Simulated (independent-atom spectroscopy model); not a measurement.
Calculated: angle-resolved photoelectron peak ratio of a uniform film on a substrate, with effective attenuation lengths from TPP-2M inelastic mean free paths (nominal band gaps) corrected for elastic scattering by the single-scattering albedo, Dirac-Hartree-Slater cross sections, magic-angle geometry in the dipole approximation. Angles are from the surface normal. Film GaP (3.98 g/cm³) on GaN (6.15 g/cm³), photon energy 1486.7 eV, peaks P 2s (film) and N 1s (substrate).

Attenuation lengths: 2.41 nm for the film peak in the film, 2.07 nm for the substrate peak in the film and 1.67 nm in the substrate.

Question: The model is R = R∞·[1 − exp(−d/(L_f cos θ))]/exp(−d/(L_s cos θ)), with L_f and L_s the lengths of the film and substrate peaks in the film, and R∞ = 0.5129 the ratio of the two bulk signals. How thick is the film?

```
emission angle (°)  film/substrate ratio
                 0                 0.539
                10                 0.552
                20                 0.592
                30                 0.671
                40                 0.816
                45                 0.933
                50                  1.10
                55                  1.36
```

Answer: d = 1.6 nm. At normal emission 1 − exp(−d/L_f) = 0.485 and exp(−d/L_s) = 0.461, which gives R ≈ 0.539.
